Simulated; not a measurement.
Mg₂Si (antifluorite type, space group Fm-3m)

```xyz
3
Lattice="0.0000 3.1630 3.1630 3.1630 0.0000 3.1630 3.1630 3.1630 0.0000" Properties=species:S:1:pos:R:3 pbc="T T T"
Si     0.0000     0.0000     0.0000
Mg     1.5815     1.5815     1.5815
Mg     4.7445     4.7445     4.7445
```

Scan: atom 2 (Mg, nearest neighbour Si at 2.739 Å; its periodic images, 4.5 Å or more away, move with it) is displaced along Cartesian [110], direction (0.707, 0.707, 0.000) in Cartesian axes, by s. The other atoms stay.

The numbers are results of PBEsol (plane waves to 420 eV, PAW, scalar-relativistic), not measurements. k mesh 7×7×7 (Γ-centred), Fermi-Dirac smearing 0.05 eV. E stands for the smeared free energy. As the smearing reaches across the gap at some points, energies and forces of such displacements shift with the k mesh and the smearing. Mg2Si was relaxed with its symmetry unable to fall. The zero of ΔE is the undisplaced structure. The last digit holds for this mesh only.

```
s (Å)   ΔE (meV/cell)
------  -------------
-0.550          702.3
-0.440          436.8
-0.330          240.2
-0.220          105.0
-0.110           26.0
0.000             0.0
0.110            26.0
0.220           105.0
0.330           240.2
0.440           436.8
0.550           702.3
```

What force constant k = d²E/ds² at s = 0 does the table give?

4.3 eV/Å². It is the second difference of the nearest points, corrected with the next pair.

With k = 4.28 eV/Å² from the forces, is the well harmonic out to s = 0.550 Å?

½ks² = 647 meV/cell against the computed 702 meV/cell, so the well is stiffer than harmonic there.

(A displaced cell: forces are minus the slopes of the energy, force constants its curvatures, and phonons follow from these.)
